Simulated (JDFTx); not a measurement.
LiAl(111) slab cut from bulk LiAl (space group Fd-3m, indices of the conventional cell, lattice of the Materials Project entry mp-1067, not re-optimised): 12 atoms in 12 planes, a 1x1 cell of 17.33 Å² (|a| = 4.474, |b| = 4.474 Å), 10.1 Å between the outermost planes, Al outermost, slab composition Li6Al6, cell height 26.0 Å, 6×6×1 k mesh, Fermi smearing 0.01 Ha, no spin polarisation. Whether this polymorph is the ambient one wasn't checked.

Profiles through the double layer of this slab, charged, in CANDLE, acetonitrile, 1 M NaCl; PBE, GBRV ultrasoft potentials, plane waves to 20/100 Ha, JDFTx (a modified build). z is the height above the outermost atoms, φ the plane-averaged electrostatic potential energy of an electron (zero in the bulk liquid), ρ_b the bound charge of solvent and ions, s the cavity shape function (0 in the solid, 1 in the liquid).

```
z (Å)  n (e/Å³)     s  φ (eV)  ρ_b (10⁻³ e/Å³)
-----  --------  ----  ------  ---------------
1.01     0.0453  0.00  -1.431            -0.39
1.47     0.0183  0.00  -0.596            -2.68
1.94     0.0060  0.04  -0.151            -2.39
2.40     0.0018  0.14  -0.060             0.28
2.87     0.0005  0.28  -0.036             0.28
3.33     0.0001  0.42  -0.025             0.06
3.79     0.0000  0.56  -0.018            -0.01
4.26     0.0000  0.70  -0.014            -0.02
4.72     0.0000  0.84  -0.011            -0.02
5.19     0.0000  0.95  -0.008            -0.01
5.65     0.0000  1.00  -0.007            -0.01
6.12     0.0000  1.00  -0.005            -0.01
6.58     0.0000  1.00  -0.004            -0.01
7.04     0.0000  1.00  -0.004             0.00
7.51     0.0000  1.00  -0.003             0.00
```

Task: Is the electrode positively or negatively charged, and roughly by how much?

Result: Positively: σ = 3.7 μC/cm² per face. The liquid's bound charge is of the opposite sign overall, and far from the surface φ decays with the screening length (2.1 Å).
